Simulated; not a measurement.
SiS2 (I-42d) at 2 levels of theory

One geometry, relaxed with PBE; plane waves with PAW potentials, scalar-relativistic. No spin polarisation. Gaps are the least over mesh and band path; pressure is positive in compression.

```cif
data_structure
_symmetry_space_group_name_H-M 'I-42d'
_symmetry_Int_Tables_number 122
_cell_length_a 5.6557
_cell_length_b 5.6557
_cell_length_c 8.7044
_cell_angle_alpha 90.000
_cell_angle_beta 90.000
_cell_angle_gamma 90.000
_cell_volume 278.43
loop_
_atom_site_label
_atom_site_type_symbol
_atom_site_symmetry_multiplicity
_atom_site_Wyckoff_symbol
_atom_site_fract_x
_atom_site_fract_y
_atom_site_fract_z
_atom_site_occupancy
Si1 Si 4 a 0.00000 0.50000 0.25000 1
S1 S 8 d 0.25000 0.28652 0.37500 1
```

```json
{"level": "PBE", "cutoff (eV)": "420", "k mesh": "6×6×6", "gap (eV)": "3.27", "pressure (GPa)": "0.0"}
```

**Question.** What comes out on the same cell with r2SCAN?

**Answer.**
```csv
level,cutoff (eV),k mesh,gap (eV),pressure (GPa)
r2SCAN,500,6×6×6,3.65,-1.9
```

It was reached by relaxing an invented guess, and it needn't be the stable form of this composition.

Wall-clock times with 6 atoms in the input, where recorded: PBE cell relaxation, 31 s; PBE single point, 1.7 min; r2SCAN single point, 2.5 min. They ran on one thread of Arm Neoverse V2. Each time covers all that its run computed. The hosts were shared, so the times are rough. The program was a development build.
